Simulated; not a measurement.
# LaP: stiffness from a series of strains

```yaml
crystal:
  lattice:
    - [0.00000, 3.01250, 3.01250]
    - [3.01250, 0.00000, 3.01250]
    - [3.01250, 3.01250, 0.00000]
  atoms:
    - { symbol: La, position: [0.00000, 0.00000, 0.00000] }
    - { symbol: P, position: [0.50000, 0.50000, 0.50000] }
```

Atoms are numbered in the order listed.

The geometry is COD entry 1538844, unchecked; take it as a test cell.

Spin–orbit coupling is left out, though it moves levels of the heavy atoms by tenths of an eV or more.

Method: DFT, LDA, all-electron LAPW, scalar-relativistic.

Settings: a Γ-centred 10×10×10 k mesh, Fermi–Dirac smearing of 0.03 eV, basis error target 1 meV/atom, no spin polarisation.

The strain is applied along the Cartesian axes of the cell as listed (the other components stay zero). Fractional coordinates are held (clamped ions).

σ is the change of stress from the unstrained cell, whose pressure is -3.21 GPa (positive in compression); in σ tension is positive, so slopes are stress–strain coefficients at that pressure. In a metal the k mesh adds noise.

Only quantities that a quadratic follows smoothly over the whole series are listed; rougher ones are left out.

```csv
εzz,σzz (GPa),σxx (GPa)
-0.0200,-3.51,-0.50
0.0000,0.00,0.00
0.0100,1.48,0.23
0.0200,2.78,0.46
```

(1) Fit the series and read off the stiffness at zero strain.

(2) One run, at εzz = -0.0100, is withheld. Predict its row.

Answers

(1) Least-squares fits y = p0 + p1 x + p2 x² to the rows give σzz (GPa): p1 = 157, p2 = -910; σxx (GPa): p1 = 24, p2 = -45. So C11 = 157 GPa and C12 = 24 GPa, which gives B = (C11 + 2 C12)/3 = 68 GPa.

(2) The fits give -1.66, -0.25; the run gave -1.66, -0.24.

Run times: 5 timed runs behind this (inputs of 2 atoms) took 8.6 to 16 s of wall time each (median 16 s), on one thread of Arm Neoverse V2 or Intel Xeon 6975P-C (Granite Rapids). Launch command: `dft run input.yaml --threads 1 --pin off --max-ram 3072MiB --backend cpu --events-out ev --progress --plain --runs-dir out`. The hosts were shared, so the times are rough. The program was a development build.
